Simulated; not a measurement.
# Ga: one structure

This cell was written in a non-standard basis with a shifted origin.

```xyz
4
Lattice="-6.5961 -1.3501 -2.5487 -2.2962 -1.2671 3.2246 -2.5816 2.6570 1.8845" Properties=species:S:1:pos:R:3 pbc="T T T"
Ga    -4.2731     2.0126     1.1527
Ga    -8.4331     0.0655     2.7829
Ga    -2.6962     0.0456     1.5027
Ga    -7.4285    -0.6245     0.5484
```

### Question
What is the symmetry of this crystal? Give space group, standard cell and sites.

### Answer
Cubic, point group m-3m, Pearson symbol cF8, diamond structure; the primitive cell holds 2 atoms. Sites, in one of the equivalent choices of origin:

Space group Fd-3m, origin choice 1 (No. 227); a = b = c = 5.878 Å, α = β = γ = 90.00°

```json
[
 {"atom": "Ga", "site": "8a", "symmetry": "-43m", "x": "0.0000", "y": "0.0000", "z": "0.0000"}
]
```

Cell and atoms are relaxed ones (PBE, not spin-polarised, no dispersion term). These elements were put into this structure type; it need not be a real phase. Analysis: spglib and pymatgen, 0.01 Å.
